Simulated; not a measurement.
A run. Input:

Input:
```yaml
crystal:
  lattice:
    - [3.9229834871, 0.0, 0.0]
    - [-1.9614917436, 3.3974033585, 0.0]
    - [0.0, 0.0, 9.475457111]
  atoms:
    - { symbol: In, position: [0.0, 0.0, 0.420657416] }
    - { symbol: In, position: [0.0, 0.0, 0.830957499] }
    - { symbol: Se, position: [0.6666666667, 0.3333333333, 0.616263201] }
    - { symbol: Se, position: [0.3333333333, 0.6666666667, 0.2732803862] }
    - { symbol: Se, position: [0.6666666667, 0.3333333333, 0.9838314977] }
kpoints:
  mp_grid: { grid: [12, 12, 5] }
basis: { xc_grid: 2 }
hamiltonian:
  xc: pbe
  dispersion: d3bj
  pseudopotentials: { paw: { folder: ./paw }, kind: paw }
scf:
  occupations: { method: gaussian, width: 0.05 }
relax:
  f_tol: 0.01
  max_steps: 60
  cell: { stress_tol: 0.008 }
output: { eigenvalues: true }
```

Output (shortened):

```
Pseudopotential: In, paw, valence charge 13
Pseudopotential: Se, paw, valence charge 16
Functional definition: PBE
Crystal: 5 atoms, lattice volume = 126.288 Å³
Basis set: ecut = 420 eV, 2539 PW (Γ), exchange–correlation on 54×54×128 points (8 copies of the dense FFT grid, shifted against one another)
Bands: 45, of which v1, the nominal top of the filled ones, is band 37 counted from 1 (36 counted from 0)
Symmetry: 6 space group operations
Space group: P3m1 (ITA 156), of the structure as read, at distance tolerance 5.0e-5 Å
k-points: 81 of 720 (time reversal used)
SCF 1 converged in 10 iterations: F = -27606.653574 eV  dr2 = 2.70e-8
relax step   1: F+E_penalty+E_count = -27606.65357428 eV  Δ(F+E_penalty+E_count) = +0.000e0 eV  max|allowed force component| = 2.411e-2 eV/Å  Δτ_max = 0.0000 Å  P = -0.014 GPa  Ω = 126.288 Å³  (10 SCF iters, dr2 threshold 1.00e-7 eV, accepted)
Crystal: 5 atoms, lattice volume = 125.262 Å³
Basis set: ecut = 420 eV, 2479 PW (Γ), exchange–correlation on 54×54×128 points (8 copies of the dense FFT grid, shifted against one another)
SCF 2 converged in 7 iterations: F = -27606.652868 eV  dr2 = 3.16e-9
relax step   2: F+E_penalty+E_count = -27606.65286755 eV  Δ(F+E_penalty+E_count) = +7.067e-4 eV  max|allowed force component| = 6.988e-2 eV/Å  Δτ_max = 0.0357 Å  P = -0.005 GPa  Ω = 125.262 Å³  energy of the carried Pulay correction = +1.261e-4 eV  (7 SCF …
Crystal: 5 atoms, lattice volume = 125.865 Å³
Basis set: ecut = 420 eV, 2515 PW (Γ), exchange–correlation on 54×54×128 points (8 copies of the dense FFT grid, shifted against one another)
SCF 3 converged in 11 iterations: F = -27606.654041 eV  dr2 = 1.98e-13
relax step   3: F+E_penalty+E_count = -27606.65404067 eV  Δ(F+E_penalty+E_count) = -4.664e-4 eV  max|allowed force component| = 7.696e-3 eV/Å  Δτ_max = 0.0144 Å  P = -0.010 GPa  Ω = 125.865 Å³  energy of the carried Pulay correction = +5.173e-5 eV  (11 SCF iters, accepted)
Crystal: 5 atoms, lattice volume = 125.571 Å³
Basis set: ecut = 420 eV, 2503 PW (Γ), exchange–correlation on 54×54×128 points (8 copies of the dense FFT grid, shifted against one another)
SCF 4 converged in 6 iterations: F = -27606.653795 eV  dr2 = 1.05e-8
relax step   4: F+E_penalty+E_count = -27606.65379538 eV  Δ(F+E_penalty+E_count) = +2.453e-4 eV  max|allowed force component| = 4.654e-2 eV/Å  Δτ_max = 0.0066 Å  P = +0.175 GPa  Ω = 125.571 Å³  energy of the carried Pulay correction = +8.787e-5 eV  (6 SCF …
Crystal: 5 atoms, lattice volume = 125.822 Å³
SCF 5 converged in 9 iterations: F = -27606.654118 eV  dr2 = 8.16e-13
relax step   5: F+E_penalty+E_count = -27606.65411771 eV  Δ(F+E_penalty+E_count) = -7.703e-5 eV  max|allowed force component| = 2.528e-3 eV/Å  Δτ_max = 0.0015 Å  P = +0.004 GPa  Ω = 125.822 Å³  energy of the carried Pulay correction = +5.706e-5 eV  (9 SCF iters, accepted)
Crystal: 5 atoms, lattice volume = 125.770 Å³
SCF 6 converged in 6 iterations: F = -27606.654146 eV  dr2 = 1.54e-9
relax step   6: F+E_penalty+E_count = -27606.65414624 eV  Δ(F+E_penalty+E_count) = -2.853e-5 eV  max|allowed force component| = 6.458e-4 eV/Å  Δτ_max = 0.0024 Å  P = +0.001 GPa  Ω = 125.770 Å³  energy of the carried Pulay correction = +6.343e-5 eV  (6 SCF …
Crystal: 5 atoms, lattice volume = 125.770 Å³
SCF 7 converged in 7 iterations: F = -27606.654079 eV  dr2 = 8.14e-13
relax step   7: F+E_penalty+E_count = -27606.65407871 eV  Δ(F+E_penalty+E_count) = +6.753e-5 eV  max|allowed force component| = 6.639e-4 eV/Å  Δτ_max = 0.0000 Å  P = +0.001 GPa  Ω = 125.770 Å³  stress off target by 1.76e-3 GPa  SCF on the basis re-selected at …
SCF converged after 7 iterations
Free energy (F): -27606.654079 eV
Harris-Foulkes:  -27606.654079 eV  (|F-HF|=1.46e-11)
Internal energy: -27606.653302 eV  (E = F + TS)
E sigma→0 (E₀):  -27606.653690 eV
Entropy (-TS):   -0.000776 eV (-0.155 meV/atom)
Fermi energy:    8.385934 eV
--- Per-component energies (eV) ---
  E_band       = -1204.701029
  E_kinetic    = 769.083967
  E_local      = -10101.763281  (includes V_loc(G=0)·N_el)
  E_nonlocal   = -407.195038
  E_hartree    = 5053.233092
  E_xc         = -539.820460
  E_vxc        = -448.377826  (∫ρ·V_xc dr)
  E_paw        = -14811.759812  (= ΣΔE_a)
  E_vpaw       = -1122.914199  (= ΣTr[D̂ρ^β])
  E_aug_tail   = -0.000827  (compensation charges beyond the density's cutoff)
  E_ewald      = -7566.677298
  E_disp       = -1.753645  (pairwise vdW)
  E_smearing   = -0.000776  (= −TS)
  E_closure    =  0.000000  (closes the sum)
  Σ components = -27606.654079   (vs F -27606.654079, Δ=0.00e0)
--- Forces (eV/Å), atoms counted from 1 ---
  atom   1  In     0.00000000     0.00000000    -0.00007494
  atom   2  In     0.00000000     0.00000000     0.00066392
  atom   3  Se     0.00000000     0.00000000    -0.00019184
  atom   4  Se     0.00000000     0.00000000    -0.00040353
  atom   5  Se     0.00000000     0.00000000     0.00000633
  max |Σ_I F_I| component: 7.07e-8 eV/Å
--- Stress (GPa, compression-positive) ---
        0.001756       0.000000       0.000000
        0.000000       0.001756       0.000000
        0.000000       0.000000      -0.001659
  P = ⅓ Tr σ = 0.0006 GPa (0.006 kbar)
--- Band table (eV; the first three rows and the last of 81) ---
  k-point 0: bands = ["-38.7679", "-38.7603", "-38.7603", "-38.7600", "-38.7600", "-38.7358", "-38.7358", "-38.7343", "-38.7343", "-38.7273", "-38.6115", "-38.6115", "-38.6080", "-38.6080", "-38.6073", "-6.1776", "-6.1776", "-6.1582", "-6.1069", "-6.1069", …
  k-point 1: bands = ["-38.7679", "-38.7603", "-38.7603", "-38.7600", "-38.7600", "-38.7358", "-38.7358", "-38.7343", "-38.7343", "-38.7273", "-38.6115", "-38.6115", "-38.6080", "-38.6080", "-38.6073", "-6.1776", "-6.1776", "-6.1582", "-6.1069", "-6.1069", …
  k-point 2: bands = ["-38.7679", "-38.7603", "-38.7603", "-38.7600", "-38.7600", "-38.7358", "-38.7358", "-38.7343", "-38.7343", "-38.7273", "-38.6115", "-38.6115", "-38.6080", "-38.6080", "-38.6073", "-6.1776", "-6.1776", "-6.1583", "-6.1068", "-6.1068", …
  k-point 80: bands = ["-38.7677", "-38.7604", "-38.7604", "-38.7598", "-38.7598", "-38.7358", "-38.7358", "-38.7340", "-38.7340", "-38.7271", "-38.6113", "-38.6113", "-38.6080", "-38.6080", "-38.6071", "-6.4251", "-6.2329", "-6.1970", "-6.1715", "-6.0963", …
--- Relaxed structure (6 steps of the walk, 4 accepted, 1 SCFs on fresh bases) ---
  F+E_penalty+E_count = -27606.65407871 eV   max|allowed force component| = 6.639e-4 eV/Å   (the final SCF, on the basis selected at the relaxed cell)
  cell:  # Å, volume = 125.7700 Å³
    - [3.92541233800526, 2.8885211412716566e-11, -1.3699814631139586e-18]
    - [-1.9627061690276453, 3.39950680502698, 1.7124768288946437e-18]
    - [-3.309012296198857e-18, 2.865688709906804e-18, 9.424883137518552]
  atoms:
    - { symbol: In, position: [-2.375369537957178e-17, -1.4665098622837296e-17, 0.4198861876490212] }
    - { symbol: In, position: [-2.3593564193955295e-17, -1.4985360994071627e-17, 0.8319777147198765] }
    - { symbol: Se, position: [0.6666666666666665, 0.3333333333333333, 0.6159029177622777] }
    - { symbol: Se, position: [0.3333333333333333, 0.6666666666666669, 0.27151245056991336] }
    - { symbol: Se, position: [0.6666666666666665, 0.3333333333333333, 0.9857107291989118] }
```

Cost: about 7 core-minutes (a rough figure) on shared cores.

The start of the workflow was typed in or built on a structure type; neither database checked (COD, Materials Project) lists it. COD files the formula under space group No. 160, 166, 169, 170. Whether it is the stable phase at ambient conditions was not checked. The cell was relaxed with PBE+D3(BJ) under the symmetry of its start; its stability against distortions is not shown here. Spin–orbit coupling is left out wherever it is not named.

Potentials: the earlier of the program's two PAW sets.

The program is a plane-wave DFT code.
